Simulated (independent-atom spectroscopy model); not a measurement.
Calculated for a thin film: kinematic factor at the mean atomic weight, Rutherford cross section in the laboratory frame with L'Ecuyer screening, area = atoms × cross section. Energy loss, isotope splitting and nuclear resonances are left out, resolution is ideal, and atoms about as light as the ion give no peak. Conditions: 1 MeV ⁴He ions, scattering angle 170°.

Q: Which composition gives this spectrum?

```tsv
energy (keV)	relative intensity
362	4.2
748	15.4
904	100.0
```

In this model the signal per atom, relative to the largest, is 0.0141 for the peak at 362, 0.154 for the peak at 748, 1.00 for the peak at 904.

A. GdMnO₃
B. Gd₂Mn₃O₅
C. Gd₂Mn₂O₃
D. Gd₂Mn₂O

A: A. Assignments: 362 O, 748 Mn, 904 Gd. Intensity over signal per atom gives O 4.2/0.0141 ≈ 300, Mn 15.4/0.154 ≈ 100, Gd 100.0/1.00 ≈ 100, in the ratio 3 : 1 : 1.
